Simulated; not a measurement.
With the unnamed program at the PBEsol level (PAW), RuRhN$_{2}$ in the trigonal phase (R-3m; Ru on 3b, Rh on 3a, N on 6c) relaxes to a = 2.758 Å, c = 19.161 Å. Ru has 6 nearest neighbours from 2.04 Å (octahedral); Rh has 2 nearest neighbours from 1.91 Å (linear). Its formation energy from the elements is 0.35 eV/atom, with no fitted shifts.

Electronic character: metallic (no gap). The magnetic state found is ferromagnetic. The net moment is 0.03 μB per atom.

The start of the workflow was typed in or built on a structure type; neither database checked (COD, Materials Project) lists it. Its standing as an ambient phase is unchecked. The PBEsol relaxation kept the symmetry of its start; its stability against distortions is not shown here. Magnetic state: ferromagnetic, the only order run, not a proven ground state. Its formation energy is positive at this level, so the cell may be metastable or incomplete. No Hubbard U is applied. The references are the lowest solids computed at this level, not always the standard phases (solids in place of the gases). Spin–orbit coupling is left out wherever it is not named.

Potentials: the later of the program's two PAW sets.
